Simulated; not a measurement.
# LiClO4: Quadrupolar parameters

The cell is a COD entry, its atoms then relaxed with PBE in this cell.

Space group Pnma (No. 62); a = 8.6567, b = 6.9129, c = 4.8323 Å.

```
site  Wyckoff  site symmetry       x       y       z
  Li       4b             -1  0.0000  0.5000  0.5000
  Cl       4c            .m.  0.8175  0.7500  0.0362
  O9       8d              1  0.8722  0.5759  0.1736
 O17       4c            .m.  0.8702  0.7500  0.7493
 O21       4c            .m.  0.6474  0.7500  0.0458
```

One atom of each set is listed.

The numbers come from a DFT calculation (PBE, plane waves and PAW, scalar-relativistic, 420 eV cutoff, Γ-centred 3×3×4 k-points, Fermi–Dirac smearing 0.02 eV).

V_zz is the principal component of the electric field gradient with the largest magnitude, η = (V_xx − V_yy)/V_zz and C_Q = eQV_zz/h.

⁶Li: I = 1, Q = -0.8080 mb; Cl-37: I = 3/2, Q = -63.93 mb; 17O: I = 5/2, Q = -25.58 mb. Quadrupole moments are those of Pyykkö's year-2017 table.

```
site  atoms                                 first shell  V_zz (10²¹ V/m²)     η  C_Q (MHz)
  Li      4                          6 O at 2.00–2.39 Å              0.11  0.58     -0.002
  Cl      4                          4 O at 1.45–1.47 Å             -0.91  0.88       1.41
  O9      8  1 Cl at 1.45 Å, 1 Li at 2.00 Å, angle 139°             19.48  0.06      -12.0
 O17      4         1 Cl at 1.46 Å; also 2 Li at 2.39 Å             19.73  0.04      -12.2
 O21      4              1 Cl at 1.47 Å, 2 Li at 2.16 Å              20.0  0.08      -12.4
```

At O9 V_zz points along the shorter of its two bonds, to Cl (within 1°). At O17 V_zz points along its bond to Cl (within 2°). At O21 V_zz points along its shortest bond, to Cl (within 1°).

With these PAW files V_zz is typically within 2 to 3 % of all-electron values, but misses above 10 % occur on Li.

Run time: a run of the calculation behind this (24 atoms in its input) took 56 s of wall time on one thread of Intel Xeon 6975P-C (Granite Rapids). Launch command: `dft run input.yaml --threads 1 --pin off --max-ram 2560MiB --backend cpu --events-out ev --progress --plain --runs-dir out`. The host was shared with other jobs. The program was a development build.
